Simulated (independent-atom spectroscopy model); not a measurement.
## Simulated characterisation of La₂Ce₂O₇

Density 6.375 g/cm³ (from a DFT-relaxed cell); formula mass 670 g/mol; mass fractions La 41.5 %, Ce 41.8 %, O 16.7 %.

**Electron mean free paths.** Calculated: TPP-2M for λ, Dirac partial waves of free atoms for elastic scattering, and the effective attenuation length L = λ(1 − 0.738 ω), ω being the single-scattering albedo. The TPP-2M gap parameter is set to 0, which shortens the paths if the solid is an insulator. Both formulas are extrapolated above 2 keV.

TPP-2M valence count per formula unit: 78; free-electron plasmon energy 24.8 eV.

| energy (eV) | inelastic λ (nm) | elastic (nm) | transport (nm) | albedo | attenuation length (nm) |
| --- | --- | --- | --- | --- | --- |
| 200 | 0.628 | 0.373 | 1.35 | 0.318 | 0.480 |
| 266 | 0.733 | 0.433 | 1.65 | 0.308 | 0.566 |
| 700 | 1.39 | 0.712 | 3.88 | 0.264 | 1.12 |
| 1000 | 1.81 | 0.869 | 5.77 | 0.238 | 1.49 |
| 1400 | 2.33 | 1.06 | 8.69 | 0.212 | 1.97 |
| 1620 | 2.62 | 1.15 | 10.4 | 0.201 | 2.23 |
| 3000 | 4.28 | 1.67 | 23.6 | 0.153 | 3.79 |
| 10000 | 11.6 | 3.65 | 136 | 0.079 | 11.0 |

**Photoelectron survey.** Simulated without chemical shifts from Dirac-Slater cross sections, dipole angular factors and TPP-2M paths; analyser transmission is flat. The TPP-2M gap parameter is set to 0, which shortens the paths if the solid is an insulator. At this photon energy non-dipole terms are ignored and TPP-2M is extrapolated. Listed are full shells bound by more than 14 eV, with kinetic energy above 150 eV and area above 1 % of the strongest (a doublet is listed only if both partners pass the cuts on binding and kinetic energy, and then whole if its stronger partner passes 1 %); Auger lines and the 2s levels of N, O and F are left out, and shallow levels are bands in real solids.

Conditions: photon energy 2984.3 eV, 45° between source and analyser.

Peaks as binding energy (eV) (assignment, relative intensity): 16.8 (La 5p3/2, 3.5), 17.0 (Ce 5p3/2, 3.7), 19.3 (La 5p1/2, 1.9), 19.8 (Ce 5p1/2, 2.0), 34.3 (La 5s, 1.9), 37.8 (Ce 5s, 2.0), 102.5 (La 4d5/2, 18.9), 105.3 (La 4d3/2, 13.3), 109.0 (Ce 4d, 35.4), 196.0 (La 4p3/2, 21.7), 205.8 (La 4p1/2, 11.4), 206.5 (Ce 4p3/2, 22.9), 223.2 (Ce 4p1/2, 12.1), 274.7 (La 4s, 9.5), 291.0 (Ce 4s, 9.9), 532.0 (O 1s, 35.3), 836.0 (La 3d5/2, 92.6), 853.0 (La 3d3/2, 64.7), 883.8 (Ce 3d5/2, 100.0), 902.4 (Ce 3d3/2, 69.9), 1128.0 (La 3p3/2, 75.3), 1187.0 (Ce 3p3/2, 77.2), 1209.0 (La 3p1/2, 37.7), 1274.0 (Ce 3p1/2, 38.3), 1362.0 (La 3s, 24.9), 1436.0 (Ce 3s, 24.9).
